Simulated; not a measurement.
CmP in the rocksalt structure

The computed numbers are results of PBE, scalar-relativistic (collinear spin) in a plane-wave PAW code at 420 eV, Γ-centred 10×10×10 mesh, 0.05 eV Gaussian smearing. The datasets are the program's generated set soft_2.

```
Cm P
1.0
     0.00000    2.87667    2.87667
     2.87667    0.00000    2.87667
     2.87667    2.87667    0.00000
Cm P
1 1
Direct
  0.50000 0.50000 0.50000
  0.00000 0.00000 0.00000
```

The cell was built from a prototype; rock salt is the usual structure of such lanthanide and actinide compounds.

Magnetic state: ferromagnetic, site spin moments Cm 6.66; P -0.10 μB.

Question: Which orbitals carry the states at the Fermi level, and how many states are there?

Answer: Within 0.1 eV of it: Cm 6d 54 %, P 3p 30 %, Cm 5f 16 % (shares among the projected shells). The density of states at the Fermi level is about 0.31 states/eV per cell, averaged over 0.3 eV.

Density of states (tetrahedra, averaged over 0.5 eV; states/eV per cell of 2 atoms; energy in eV from the Fermi level; projections on Löwdin-orthogonalised atomic orbitals, summed over sites):

```
    E  total  Cm 5f up  Cm 5f down  P 3p  Cm 6d up  Cm 6d down
-4.60    0.2       0.0         0.0   0.1       0.1         0.0
-4.10    0.9       0.1         0.0   0.4       0.2         0.1
-3.60    1.5       0.3         0.0   0.7       0.1         0.1
-3.10    3.8       2.5         0.0   0.9       0.2         0.1
-2.60   10.8       9.9         0.0   0.6       0.2         0.1
-2.10    3.3       0.5         0.0   1.7       0.5         0.5
-1.60    3.5       0.4         0.2   1.9       0.5         0.5
-1.10    1.3       0.1         0.1   0.7       0.3         0.1
-0.60    0.4       0.1         0.0   0.2       0.1         0.0
-0.10    0.3       0.0         0.0   0.1       0.1         0.1
 0.40    0.8       0.0         0.3   0.1       0.1         0.3
 0.90    5.3       0.0         4.6   0.1       0.2         0.3
 1.40    8.1       0.0         7.3   0.1       0.3         0.2
 1.90    1.1       0.0         0.4   0.1       0.3         0.1
 2.40    1.2       0.0         0.3   0.2       0.4         0.2
 2.90    1.2       0.0         0.1   0.1       0.5         0.3
 3.40    1.6       0.0         0.1   0.2       0.7         0.4
 3.90    2.0       0.0         0.1   0.2       0.8         0.4
 4.40    2.6       0.0         0.1   0.2       1.1         0.6
 4.90    1.8       0.0         0.0   0.2       0.4         0.7
```

Formal charges Cm³⁺, P³⁻ leave Cm³⁺ with an open 5f⁷ shell. The run still finds no gap: within 0.1 eV of the Fermi level the projected states are 54 % Cm 6d, 30 % P 3p, 16 % Cm 5f.

Hund's first rule gives Cm³⁺ with 7 f electrons 7 unpaired spins, a spin moment of 7 μB; the run has 6.66 μB on Cm (atomic spheres) and 7.14 f electrons on orthogonalised orbitals. The moment is close to the ion's, so in this run the shell is localised and nearly fully polarised.

Without a U the 5f levels of Cm lie too near the Fermi level, so their share of the states there, and what hangs on it, is overstated. Scalar-relativistic only: spin–orbit splittings of the heavy atoms' levels are missing. The run wasn't fully tested for a lower electronic state. Site moments are of spin, integrated over atomic spheres.

Cost: the run behind this (2 atoms in its input, 3 SCF iterations) needed 28 s of wall time on 2 threads (processor not recorded). Launch command: `dft run input.yaml --threads 2 --pin off --max-ram 2662MiB --backend cpu --events-out ev --progress --plain --runs-dir out`. The program was a development build.
